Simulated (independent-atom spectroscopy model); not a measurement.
## X-ray reflectivity of TiO₂ / Si

Model calculation of the specular X-ray reflectivity by Parratt recursion with Névot-Croce roughness and Henke factors; no beam divergence or background; θ is the grazing angle of incidence, not 2θ. Photon energy 10000 eV; layers from the top.

```tsv
layer	density (g/cm³)	thickness (nm)	roughness of its top (nm)
TiO₂	3.75	6.52	0.91
Si	2.33	substrate	0.69
```

```
θ (°)  log₁₀ R
  0.1    -0.02
 0.15    -0.03
  0.2    -0.47
 0.25    -0.89
  0.3    -1.24
 0.35    -1.59
  0.4    -1.97
 0.45    -2.38
  0.5    -2.85
 0.55    -3.37
  0.6    -3.74
 0.65    -3.74
  0.7    -3.68
 0.75    -3.69
  0.8    -3.77
 0.85    -3.93
  0.9    -4.15
 0.95    -4.45
    1    -4.85
 1.05    -5.41
  1.1    -6.21
 1.15    -6.21
  1.2    -5.83
 1.25    -5.69
  1.3    -5.69
 1.35    -5.79
  1.4    -5.96
 1.45    -6.21
  1.5    -6.55
 1.55    -7.01
  1.6    -7.64
 1.65    -8.22
  1.7    -7.95
 1.75    -7.74
  1.8    -7.68
 1.85    -7.74
  1.9    -7.87
 1.95    -8.07
    2    -8.32
 2.05    -8.61
  2.1    -8.93
```

The reflectivity stays below one half from 0.2° on. Away from its ends the grid shows 3 minima deeper than 0.02 in log₁₀ R, and log₁₀ R is -8.9 at 2.1°.
